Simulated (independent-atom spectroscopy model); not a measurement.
X-ray reflectivity of W / GaP / InP

Calculated: specular X-ray reflectivity by Parratt recursion with Névot-Croce roughness and Henke factors; no beam divergence or background; θ is the grazing angle of incidence, not 2θ. Photon energy 8047.8 eV; layers from the top.

```csv
layer,density (g/cm³),thickness (nm),roughness of its top (nm)
W,18.56,19.7,0.28
GaP,3.59,24.5,0.88
InP,4.81,substrate,0.6
```

(θ (°), log₁₀ R): (0.070, -0.01), (0.090, -0.01), (0.110, -0.02), (0.130, -0.02), (0.150, -0.02), (0.170, -0.02), (0.190, -0.03), (0.210, -0.03), (0.230, -0.03), (0.250, -0.04), (0.270, -0.04), (0.290, -0.05), (0.310, -0.05), (0.330, -0.06), (0.350, -0.06), (0.370, -0.07), (0.390, -0.08), (0.410, -0.08), (0.430, -0.10), (0.450, -0.11), (0.470, -0.13), (0.490, -0.15), (0.510, -0.19), (0.530, -0.26), (0.550, -0.40), (0.570, -0.66), (0.590, -0.88), (0.610, -0.84), (0.630, -0.83), (0.650, -0.93), (0.670, -1.17), (0.690, -1.53), (0.710, -1.66), (0.730, -1.48), (0.750, -1.37), (0.770, -1.36), (0.790, -1.41), (0.810, -1.55), (0.830, -1.79), (0.850, -2.11)

The reflectivity stays below one half from 0.55° on. Away from its ends the grid shows 2 minima deeper than 0.02 in log₁₀ R, and log₁₀ R is -2.1 at 0.85°.
